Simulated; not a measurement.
Phonons of a relaxed structure of CdSe by density-functional perturbation theory (low response-accuracy setting, no LO–TO term) at Γ and zone-boundary points with q components 0 or ½ of the primitive reciprocal vectors. Method: PBE (plane waves to 420 eV, PAW, scalar-relativistic). Γ-centred k-mesh 8×8×2, Fermi–Dirac smearing 0.05 eV. The values are rounded to 5 cm⁻¹; in metals and narrow-gap cells they move by 10 % and more with mesh and smearing.

```yaml
crystal:
  lattice:
    - [4.38287, 0.00000, 0.00000]
    - [-2.19144, 3.79568, 0.00000]
    - [0.00000, 0.00000, 14.30809]
  atoms:
    - { symbol: Cd, position: [0.00000, 0.00000, 0.00029] }
    - { symbol: Cd, position: [0.00000, 0.00000, 0.50029] }
    - { symbol: Cd, position: [0.66667, 0.33333, 0.75019] }
    - { symbol: Cd, position: [0.33333, 0.66667, 0.25019] }
    - { symbol: Se, position: [0.00000, 0.00000, 0.81271] }
    - { symbol: Se, position: [0.00000, 0.00000, 0.31271] }
    - { symbol: Se, position: [0.66667, 0.33333, 0.56243] }
    - { symbol: Se, position: [0.33333, 0.66667, 0.06243] }
```

Space group P6₃mc (No. 186), AFLOW prototype AB_hP8_186_ab_ab (B5, as in SiC).

**Question.** Is this structure dynamically stable at those wavevectors?

**Answer.** No instability shows at these points (nothing beyond 15i cm⁻¹, the threshold used here). Other wavevectors were not sampled, so this does not prove stability.

**Question.** Give the phonon wavenumbers.

**Answer.** 
```json
[
 {"q": "Γ", "wavenumbers (cm⁻¹; i marks imaginary)": "0 (×3), 30 (×4), 35 (×2), 80 (×2), 120, 155 (×5), 160 (×4), 175, 185 (×2)"},
 {"q": "M (½, 0, 0)", "wavenumbers (cm⁻¹; i marks imaginary)": "35 (×2), 40 (×3), 45, 55 (×2), 110, 115, 120, 130, 160 (×3), 165 (×4), 170 (×3), 175 (×2)"},
 {"q": "A (0, 0, ½)", "wavenumbers (cm⁻¹; i marks imaginary)": "15 (×4), 35 (×4), 40 (×2), 105 (×2), 155 (×4), 160 (×4), 175 (×2), 190 (×2)"},
 {"q": "L (½, 0, ½)", "wavenumbers (cm⁻¹; i marks imaginary)": "40 (×2), 45 (×4), 50 (×2), 115 (×2), 125 (×2), 160 (×4), 165 (×4), 170 (×2), 175 (×2)"}
]
```

No spin polarisation in the result.

The first start was generated by placing the elements on the sites of a structure type. It is a hypothetical 4H stacking of CdSe. CdSe normally crystallises as wurtzite, which has the same space group, P6₃mc (No. 186), but a different stacking (2H).
